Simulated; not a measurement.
Polymorphs of Mg, each relaxed with PBEsol in a plane-wave PAW code:

A: simple hexagonal (P6/mmm), a = b = 3.072 Å, c = 3.057 Å, α = β = 90.00°, γ = 120.00°

B: bcc (W type) (Im-3m), a = b = c = 3.5562 Å, α = β = γ = 90.00°

C: diamond (Fd-3m), a = b = c = 6.768 Å, α = β = γ = 90.00°

D: cubic Laves (MgCu2 type, Mg on all sites) (Fd-3m), a = 8.2425 Å, b = 8.2425 Å, c = 8.2425 Å, α = 90.00°, β = 90.00°, γ = 90.00°

E: Frank–Kasper Z phase (Zr4Al3 type, Mg on all sites) (P6/mmm), a = b = 5.7513 Å, c = 5.6823 Å, α = β = 90.00°, γ = 120.00°

F: omega (omega-Ti type) (P6/mmm), a = 5.0684 Å, b = 5.0684 Å, c = 3.0726 Å, α = 90.00°, β = 90.00°, γ = 120.00°

Q: Rank these by energy per atom at 0 K (lowest first), as PBEsol gives it.

A: B (+0 meV/atom), F (+27 meV/atom), E (+38 meV/atom), D (+47 meV/atom), A (+207 meV/atom), C (+798 meV/atom)

Typed or built starts, not in the databases checked: C; D. Not the usual ambient phase: A; B; C; D; E; F. Unstable at this level: A; B; C; F. All cells were relaxed under the symmetry of their starts (and spin orders); stability against distortions was not tested throughout.

Energies hold the estimated change up to a 700 eV cutoff; steps of a few meV lie near the error of the meshes.

Potentials: the earlier of the program's two PAW sets. The files were generated under PBE; for other functionals the program regenerates the frozen cores, and for LDA and PBEsol the local potential too.
